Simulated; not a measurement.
SiF4 on a (100) slab of InP (Fm-3m (No. 225)), 3 planes, outer planes InP (top) and InP (bottom), 1 a cell of 59.8 Å², relaxed and still whole (its atoms last):

```yaml
crystal:
  lattice:
    - [7.73375, 0.00000, 0.00000]
    - [0.00000, 7.73375, 0.00000]
    - [0.00000, 0.00000, 25.28148]
  atoms:
    - { symbol: In, position: [0.25000, 0.25000, 0.31644] }
    - { symbol: In, position: [0.25000, 0.75000, 0.31644] }
    - { symbol: In, position: [0.75000, 0.25000, 0.31644] }
    - { symbol: In, position: [0.75000, 0.75000, 0.31644] }
    - { symbol: P, position: [0.50000, 0.50000, 0.31644] }
    - { symbol: P, position: [0.50000, 0.00000, 0.31644] }
    - { symbol: P, position: [0.00000, 0.50000, 0.31644] }
    - { symbol: P, position: [0.00000, 0.00000, 0.31644] }
    - { symbol: In, position: [0.49988, 0.49979, 0.42571] }
    - { symbol: In, position: [0.50017, 0.00006, 0.42587] }
    - { symbol: In, position: [0.00014, 0.50005, 0.42589] }
    - { symbol: In, position: [0.99995, 0.99987, 0.42528] }
    - { symbol: P, position: [0.75003, 0.74987, 0.42376] }
    - { symbol: P, position: [0.75016, 0.25008, 0.42412] }
    - { symbol: P, position: [0.25015, 0.75001, 0.42412] }
    - { symbol: P, position: [0.24993, 0.24986, 0.42409] }
    - { symbol: In, position: [0.74938, 0.74927, 0.53058] }
    - { symbol: In, position: [0.75017, 0.25023, 0.53100] }
    - { symbol: In, position: [0.25032, 0.75005, 0.53099] }
    - { symbol: In, position: [0.24975, 0.24969, 0.53078] }
    - { symbol: P, position: [0.00036, 0.99990, 0.53471] }
    - { symbol: P, position: [0.99941, 0.50061, 0.53549] }
    - { symbol: P, position: [0.50100, 0.99957, 0.53545] }
    - { symbol: P, position: [0.49938, 0.49955, 0.53535] }
    - { symbol: Si, position: [0.95608, 0.95562, 0.68056] }
    - { symbol: F, position: [0.94274, 0.94210, 0.74274] }
    - { symbol: F, position: [0.14729, 0.91038, 0.66374] }
    - { symbol: F, position: [0.90763, 0.14606, 0.66371] }
    - { symbol: F, position: [0.82466, 0.82185, 0.65568] }
```

The calculation used DFT PBE+D3(BJ), scalar-relativistic, plane waves, PAW. Plane waves to 420 eV, a k mesh through Γ of 3×3×1 on the computed 29-atom cell and Gaussian smearing (0.10 eV); no spin polarisation. A dipole correction removes the field between periodic images along c.

It binds with 0.28 eV a molecule against the clean slab and the free molecule (no zero-point or thermal terms); its shortest contact is F–In 3.27 Å. Take first-order desorption with no barrier to adsorption, no reaction on the face and an assumed prefactor of 10^13 s⁻¹.

(1) How long does a molecule stay at 400 K?

(2) Where does its peak lie in a desorption experiment heated at 2 K/s?

(3) Is this physisorption or chemisorption?

The clean reference is an ideal cut relaxed in this small cell. Real faces with dangling bonds reconstruct or are passivated, and a lower clean face would weaken the binding, shorten τ and lower T_p.

Spin polarisation was left out, and a magnetic state may lie lower.

Answers

(1) τ = ν⁻¹·exp(E/k_BT) with k_BT = 0.0345 eV: E/k_BT = 8.1, so τ ≈ 3×10^-10 s. At about one hit a site a second (10⁻⁶ mbar) the coverage is near τ × 1 s⁻¹, so a layer needs more than atmospheric pressure.

(2) The peak obeys E/(k_B·T_p²) = (ν/β)·exp(−E/k_BT_p). Solving gives T_p ≈ 107 K (E/k_BT_p = 30.5). An error of 0.1 eV in E moves it by about 38 K, and larger molecules have larger prefactors, which lowers it.

(3) The tightest contact, F–In 3.26 Å, is 1.64 times the sum of covalent radii, and deformation and lateral interaction add up to +0.01 eV; under 0.01 e cross the plane between them. This is physisorption.

The reference crystal is the rock-salt form of InP, which isn't its usual structure.

Wall times, where recorded: PBE+D3(BJ) cell relaxation (2 atoms), 4.3 s on 4 threads; PBE+D3(BJ) single point (3 runs, 5 to 29 atoms), 3.2 to 19 s each on 4 threads; PBE+D3(BJ) relaxation (4 runs, 5 to 29 atoms), 36 s to 10 min each on 1 to 4 threads. They ran on Arm Neoverse V1 or Intel Xeon 6975P-C (Granite Rapids), where recorded. Launch command of the longest: `dft run input.yaml --threads 4 --pin off --max-ram 10240MiB --backend cpu --events-out ev --progress --plain --runs-dir out`. This isn't a like-for-like benchmark. Some hosts were shared, and the program was a development build.
